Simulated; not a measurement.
Problem. MgH2O2 in space group P-3m1 (No. 164; Mg on 1a, O on 2d, H on 2d) is relaxed with the unnamed program at the PBE level (PAW). What lattice parameters of the conventional cell result?

Solution. a = 3.190 Å, c = 4.828 Å.

Problem. Give the free coordinates with the occupied sites.

Solution. In one choice of origin and axes:

```
atom  site  symmetry       x       y       z
----  ----  --------  ------  ------  ------
Mg      1a      -3m.  0.0000  0.0000  0.0000
O       2d       3m.  0.3333  0.6667  0.2156
H       2d       3m.  0.3333  0.6667  0.4162
```

Problem. Is it a metal or does it have a gap at this level?

Solution. A gap of 4.15 eV, direct.

The workflow started from an entry of the Crystallography Open Database (COD), which files this formula under 2 space groups. Its standing as an ambient phase is unchecked. The PBE relaxation kept the symmetry of its start; its stability against distortions is not shown here. A crystal of weakly bound layers computed without a dispersion correction: the cell and the soft elastic constants depend strongly on that.

Potentials: the later of the program's two PAW sets.
